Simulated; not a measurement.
An input:

Input:
```yaml
crystal:
  lattice:
    - [2.8121986499, 0.0, 0.0]
    - [0.0, 2.8121986499, 0.0]
    - [0.0, 0.0, 2.8121986499]
  atoms:
    - { symbol: Be, position: [0.0, 0.0, 0.0] }
    - { symbol: Pd, position: [0.5, 0.5, 0.5] }
kpoints:
  mp_grid: { grid: [14, 14, 14] }
  band_path:
    path:
      - [[0.0, 0.0, 0.0], [0.0, 0.5, 0.0], [0.5, 0.5, 0.0], [0.0, 0.0, 0.0], [0.5, 0.5, 0.5], [0.0, 0.5, 0.0]]  # Γ-X-M-Γ-R-X
      - [[0.5, 0.5, 0.5], [0.5, 0.5, 0.0]]  # R-M
    npoints: 18
hamiltonian:
  xc: r2scan
  pseudopotentials: { kind: paw }
scf:
  n_extra_bands: 8
  convergence: { dr2_threshold: 0.0000000001 }
  occupations: { method: gaussian, width: 0.1 }
checkpoint: { write: metal.run }
output:
  forces: true
  stress: true
  eigenvalues: true
  cutoff_correction: 700 eV
  dos:
    e_range: [-15.0, 12.0]
    de: 0.05
    nscf_kmesh: { grid: [22, 22, 22] }
    projected: { site_lists: { cell: [Be, Pd] } }
```

### Question
How many symmetry operations and irreducible k-points will the run report?

### Answer
48 operations, 120 of 2744 k-points.

### Question
With a cutoff of 500 eV, how many plane waves at Γ?

### Answer
587.

It took very roughly 22 core-seconds on shared server cores.

Space group Pm-3m (CsCl type). The first step of the workflow began from a Materials Project structure, measured or hypothetical; the Crystallography Open Database files this formula in space group No. 221, but the cells were not matched. Whether it is the stable phase at ambient conditions was not checked. Symmetry was held in the r²SCAN relaxation; its stability against distortions is not shown here. The run is not spin-polarised.

Potentials: the later of the program's two PAW sets.

The program is a plane-wave DFT code.
